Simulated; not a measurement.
The relaxation started from an entry of Materials Project.

One stationary structure of Rb$_{2}$CrAgF$_{6}$. Space group Fm-3m (No. 225). These are PBE (plane waves to 420 eV, PAW, scalar-relativistic) values and carry that method's errors.

Space group Fm-3m (No. 225); a = b = c = 8.773 Å, α = β = γ = 90.00°

```
atom  site  symmetry       x       y       z
----  ----  --------  ------  ------  ------
Rb      8c      -43m  0.2500  0.2500  0.2500
Cr      4a      m-3m  0.0000  0.0000  0.0000
Ag      4b      m-3m  0.5000  0.5000  0.5000
F      24e      4m.m  0.0000  0.0000  0.2209
```
(The calculation used a cell of 10 atoms; values per cell refer to that cell.)

**Question.** Estimate the band gap that PBE returns for this input.

**Answer.** 1.67 eV, direct at X (no spin-orbit coupling).

**Question.** What magnetic moment does PBE give?

**Answer.** Net 0.30 μB/atom, ferromagnetic.

Spin state reached: ferromagnetic (net 0.30 μB/atom), from parallel starting moments; other spin orders were not run from this start. The d or f electrons are treated with no Hubbard U.

The run could not lose the symmetry of its start.
